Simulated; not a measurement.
HfSi (rock salt, Fm-3m) under volume change, HSE06 (plane waves, PAW), scaled uniformly.

```json
[
 {"V (Å³/atom)": "17.381", "E − E(relaxed) (meV/atom)": "67.6", "P (GPa)": "13.41"},
 {"V (Å³/atom)": "17.954", "E − E(relaxed) (meV/atom)": "28.8", "P (GPa)": "8.40"},
 {"V (Å³/atom)": "18.527", "E − E(relaxed) (meV/atom)": "6.9", "P (GPa)": "3.94"},
 {"V (Å³/atom)": "19.100", "E − E(relaxed) (meV/atom)": "0.0", "P (GPa)": "0.01"},
 {"V (Å³/atom)": "19.673", "E − E(relaxed) (meV/atom)": "6.0", "P (GPa)": "-3.26"},
 {"V (Å³/atom)": "20.246", "E − E(relaxed) (meV/atom)": "(withheld)", "P (GPa)": "(withheld)"},
 {"V (Å³/atom)": "20.819", "E − E(relaxed) (meV/atom)": "(withheld)", "P (GPa)": "(withheld)"}
]
```

### Question
Complete the blanks.

### Answer

- 20.819, E − E(relaxed) (meV/atom): 49.9
- 20.819, P (GPa): -8.83
- 20.246, E − E(relaxed) (meV/atom): 23.0
- 20.246, P (GPa): -6.19

### Question
What does a third-order Birch–Murnaghan fit give for V₀, B₀ and B′?

### Answer
V₀ = 19.11 Å³/atom, B₀ = 120 GPa, B′ = 3.5.

A made-up cell: these elements were put on the sites of a structure type; neither database checked (COD, Materials Project) lists it. COD files the formula under space group No. 62, so this cell is another polymorph or a model. Its standing as an ambient phase is unchecked. Symmetry was held in the HSE06 relaxation; its stability against distortions is not shown here. The run is not spin-polarised. The hybrid run found no gap, on a coarse k-mesh. Scalar-relativistic: spin–orbit coupling is off unless named, which matters more the heavier the elements.

Potentials: the later of the program's two PAW sets.
